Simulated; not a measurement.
One stationary structure of Be. Space group P6₃/mmc (No. 194), hcp (Mg type). Computed with r2SCAN (plane waves to 500 eV, PAW, scalar-relativistic).

Space group P6₃/mmc (No. 194); a = b = 2.2631 Å, c = 3.5630 Å, α = β = 90.00°, γ = 120.00°

```tsv
atom	site	symmetry	x	y	z
Be	2c	-6m2	0.3333	0.6667	0.2500
```

For Be, the volume per atom is 7.90 Å³, the band gap is no gap (metallic) and the density of states at the Fermi level comes out as about 0.037 states/eV/atom (0.05 eV Fermi–Dirac broadening, 23×23×13 k-mesh). The shortest distances is Be–Be 2.21 Å and the k-mesh comes out as 23×23×13.

No spin polarisation in the result.

The run could not lose the symmetry of its start.

It was reached from a disturbed copy of a Cmcm (No. 63) cell, against which it lies -0.13 eV/atom.
